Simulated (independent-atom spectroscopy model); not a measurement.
La₁₂InCo₆: ion backscattering

Material: La₁₂InCo₆, density 6.766 g/cm³ (from a DFT-relaxed cell). Simulated ion backscattering from a thin film (Rutherford cross sections with L'Ecuyer screening, mean atomic weights, no energy loss or resonances); ideal resolution, and atoms about as light as the ion give no peak.

Conditions: 2 MeV ⁴He ions, scattering angle 165°.

| energy (keV) | assignment | relative intensity | kinematic factor | cross section (b/sr) |
| --- | --- | --- | --- | --- |
| 1531 | Co | 11.2 | 0.7653 | 0.965 |
| 1744 | In | 6.2 | 0.8719 | 3.18 |
| 1786 | La | 100.0 | 0.8929 | 4.30 |

Problem. How do the shares of the listed intensity compare with the atomic fractions?

Solution. La: 85.2 % of the intensity, 63.2 % of the atoms; Co: 9.6 % of the intensity, 31.6 % of the atoms; In: 5.3 % of the intensity, 5.3 % of the atoms. The Rutherford cross section grows roughly as Z².
